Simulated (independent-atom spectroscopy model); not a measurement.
# X-ray reflectivity of SiO₂ / SiC

Model calculation of the specular X-ray reflectivity by Parratt recursion with Névot-Croce roughness and Henke factors; no beam divergence or background; θ is the grazing angle of incidence, not 2θ. Photon energy 8047.8 eV; layers from the top.

| layer | density (g/cm³) | thickness (nm) | roughness of its top (nm) |
| --- | --- | --- | --- |
| SiO₂ | 1.88 | 30.1 | 0.77 |
| SiC | 3.21 | substrate | 0.57 |

(θ (°), log₁₀ R): (0.080, 0.00), (0.110, -0.01), (0.140, -0.01), (0.170, -0.02), (0.200, -0.04), (0.230, -0.27), (0.260, -0.16), (0.290, -1.81), (0.320, -1.62), (0.350, -1.45), (0.380, -1.84), (0.410, -3.26), (0.440, -2.58), (0.470, -2.20), (0.500, -2.36), (0.530, -3.08), (0.560, -3.87), (0.590, -2.88), (0.620, -2.78), (0.650, -3.10), (0.680, -4.27), (0.710, -3.79), (0.740, -3.27), (0.770, -3.29), (0.800, -3.75), (0.830, -5.87), (0.860, -3.98), (0.890, -3.65), (0.920, -3.76), (0.950, -4.37), (0.980, -5.62), (1.010, -4.24), (1.040, -4.02), (1.070, -4.22), (1.100, -5.00), (1.130, -5.42), (1.160, -4.52), (1.190, -4.39), (1.220, -4.66), (1.250, -5.66)

The reflectivity stays below one half from 0.29° on. Away from its ends the grid shows 8 minima deeper than 0.02 in log₁₀ R, and log₁₀ R is -5.7 at 1.25°.
